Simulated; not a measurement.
**Formation energy of ThS in the rocksalt structure**

Level of theory: DFT, PBEsol, scalar-relativistic, no spin polarisation; plane waves to 420 eV with PAW datasets, Γ-centred 10×10×10 mesh, 0.05 eV Gaussian smearing. The datasets are the program's generated set soft_2.

The start was a prototype's sites filled with these elements; the Crystallography Open Database holds the compound in this structure.

It takes space group Fm-3m (No. 225, cubic). Conventional cell: a = 5.651 Å, b = 5.651 Å, c = 5.651 Å, α = 90.00°, β = 90.00°, γ = 90.00°. Around Th (site symmetry m-3m) lie 6 S at 2.83 Å. S (site symmetry m-3m) is surrounded by 6 Th at 2.83 Å. (Shells end 15 % past the nearest neighbour.)

The elements were computed in their standard states with the same datasets, cutoff and functional (metals past bismuth relaxed, though not below 94.5 % of their measured volumes, the rest of the way estimated from pressure and bulk modulus). Total energies depend on the potentials used, so only differences within one code and one set of settings carry meaning.

Energy of the relaxed cell (2 atoms, smearing extrapolated to zero): -13944.940 eV. Elements, in eV/atom: Th -13056.138, S -884.892.

What is the formation energy?

[-13944.940 − (1 × -13056.138 + 1 × -884.892)] / 2 = -1.96 eV/atom, or -189 kJ per mole of atoms.

The value is for 0 K, without zero-point energy. Uncorrected semilocal values for oxides, chalcogenides and halides often miss by tenths of an eV an atom. A negative value shows stability against the elements alone, not against other compounds or structures.

A formal count (Th⁴⁺, S²⁻) leaves 2 electrons a formula unit beyond the anions' closed shells. They go into the bands above the anion p states, which fits the metal found.

For elements this heavy, spin–orbit coupling would shift levels and gaps; it isn't included here.

A run of the PBEsol single point behind this (2 atoms in its input) took 4.1 s on 4 threads (processor not recorded). Launch command: `dft run input.yaml --threads 4 --pin off --max-ram 4096MiB --backend cpu --events-out ev --progress --plain --runs-dir out`. The program was a development build.
